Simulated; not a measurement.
Input:

MgO (rock salt, Fm-3m), a = 4.214 Å, b = 4.214 Å, c = 4.214 Å, α = 90.00°, β = 90.00°, γ = 90.00°; the cell used has 2 atoms.

This is the PBEsol-relaxed structure.

All from PBEsol (plane waves, PAW), unless another level is named. Give the electronic dielectric constant ε∞ (DFPT).

3.25.

Next, the Born charges (a third of the trace)?

Mg +1.98, O -1.98 e.

Next, the static dielectric constant ε0 (ions relaxed, cell fixed)?

10.4.

Symmetry was held in the PBEsol relaxation; phonons on a q-mesh show no instability. The volume moved by -33 % from the start of the relaxation.

Potentials: the later of the program's two PAW sets.
